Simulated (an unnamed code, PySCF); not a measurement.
**Question.** Name substances whose values fall in all of these windows: highest occupied level -13 to -9.1 eV (CAM-B3LYP/def2-TZVPD, PySCF); vertical ionisation energy (to the doublet) 10 to 15 eV (CCSD(T)/CBS(def2-TZVPPD,def2-QZVPPD), the unnamed code); orbital gap 9.1 to 12 eV (CAM-B3LYP/def2-TZVPD, PySCF).

**Answer.** Several could match; two computed here: 

```csv
substance,highest occupied level,vertical ionisation energy (to the doublet),orbital gap,conditions
HBeCl (SMILES [BeH][Cl]),-11.13 eV,12.71 eV,11.33 eV,"gas phase, geometry PBE0-D3(BJ)/def2-TZVPD; geometry B3LYP-D3(BJ)/def2-TZVP (unnamed code). Frozen core, no spin-orbit coupling"
HI (SMILES I),-9.24 eV,10.68 eV,9.19 eV,"gas phase, geometry B3LYP-D3(BJ)/def2-TZVPD; geometry B3LYP-D3(BJ)/def2-TZVP (unnamed code). Frozen core, no spin-orbit coupling"
```

Stability and synthesis are not judged here.
